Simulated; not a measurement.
An input:

Input:
```yaml
crystal:
  lattice:
    - [6.1798889102, 0.0, 0.0]
    - [0.0, 6.3206890396, 0.0]
    - [-0.0141627995, 0.0, 6.2369685639]
  atoms:
    - { symbol: Zn, position: [0.5, 0.0, 0.0] }
    - { symbol: Ga, position: [0.350301608, 0.7642284286, 0.6608920874] }
    - { symbol: Ga, position: [0.649698392, 0.2357715714, 0.3391079126] }
    - { symbol: Ga, position: [0.649698392, 0.7642284286, 0.3391079126] }
    - { symbol: Ga, position: [0.350301608, 0.2357715714, 0.6608920874] }
    - { symbol: Ga, position: [0.1542601026, 0.2543876303, 0.149631114] }
    - { symbol: Ga, position: [0.8457398974, 0.7456123697, 0.8503688861] }
    - { symbol: Ga, position: [0.8457398974, 0.2543876303, 0.8503688861] }
    - { symbol: Ga, position: [0.1542601026, 0.7456123697, 0.149631114] }
    - { symbol: Ga, position: [0.0, 0.5, 0.5] }
    - { symbol: Ga, position: [0.0, 0.0, 0.5] }
    - { symbol: Ga, position: [0.5, 0.5, 0.0] }
    - { symbol: Co, position: [0.1557949239, 0.5, 0.843198647] }
    - { symbol: Co, position: [0.8442050761, 0.5, 0.156801353] }
    - { symbol: Co, position: [0.3414466513, 0.0, 0.3521846475] }
    - { symbol: Co, position: [0.6585533487, 0.0, 0.6478153525] }
kpoints:
  mp_grid: { grid: [7, 7, 7] }
  band_path:
    path:
      - [[0.0, 0.0, 0.0], [0.0, 0.5, 0.0], [0.0, 0.5, 0.5], [0.0, 0.0, 0.5], [0.0, 0.0, 0.0], [-0.5, 0.0, 0.5], [-0.5, 0.5, 0.5], [0.0, 0.5, 0.0], [-0.5, 0.5, 0.0], [-0.5, 0.0, 0.0], [0.0, 0.0, 0.0]]  # Γ-Z-D-B-Γ-A-E-Z-C_2-Y_2-Γ
    npoints: 6
hamiltonian:
  xc: r2scan
  pseudopotentials: { kind: paw }
scf:
  n_extra_bands: 32
  convergence: { dr2_threshold: 0.0000000001 }
  occupations: { method: gaussian, width: 0.1 }
checkpoint: { write: metal.run }
output:
  forces: true
  stress: true
  eigenvalues: true
  cutoff_correction: 700 eV
  dos:
    e_range: [-15.0, 12.0]
    de: 0.05
    nscf_kmesh: { grid: [10, 10, 10] }
    projected: { site_lists: { cell: [Co, Ga, Zn] } }
```

### Question
How many symmetry operations and irreducible k-points will the run report?

### Answer
4 operations, 100 of 343 k-points.

### Question
With a cutoff of 500 eV, how many plane waves at Γ?

### Answer
6185.

It took roughly 40 core-minutes on shared server cores.

Space group P2/m. The first step of the workflow began from a Materials Project structure, measured or hypothetical; the Crystallography Open Database copy checked does not list it. With Zn and Ga taken as one species the cell has the higher symmetry P4_2/mnm, so it may be an ordered model of a mixed-site phase. Its standing as an ambient phase is unchecked. Symmetry was held in the r²SCAN relaxation; whether a distortion lowers the energy is not shown. The run is not spin-polarised.

Potentials: the later of the program's two PAW sets.

The program is a plane-wave DFT code.
